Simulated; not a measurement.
ZrGe₂:
Space group Cmcm (No. 63); a = 3.8463 Å, b = 15.1314 Å, c = 3.8092 Å, α = β = γ = 90.00°

```tsv
atom	site	symmetry	x	y	z
Ge	4c	m2m	0.0000	0.2503	0.7500
Zr	4c	m2m	0.0000	0.1047	0.2500
Ge	4c	m2m	0.0000	0.4405	0.2500
```
(The calculation used a cell of 6 atoms; values per cell refer to that cell.)

This is the PBE-relaxed structure.

Question: All from plane-wave PAW PBE, unless another level is named. Estimate the electronic character.

Answer: metallic (no gap).

Question: What about the density of states at the Fermi level?

Answer: 0.20 states/eV per atom (mean over ±0.08 eV).

Question: And the formation energy from the elements (no fitted shifts)?

Answer: -609 meV/atom.

The workflow started from an entry of the Crystallography Open Database (COD). Its standing as an ambient phase is unchecked. Symmetry was held in the PBE relaxation; whether a distortion lowers the energy is not shown. The run is not spin-polarised. The references are the lowest solids computed at this level, not always the standard phases. Scalar-relativistic: spin–orbit coupling is off unless named, which matters more the heavier the elements.

Potentials: the later of the program's two PAW sets.
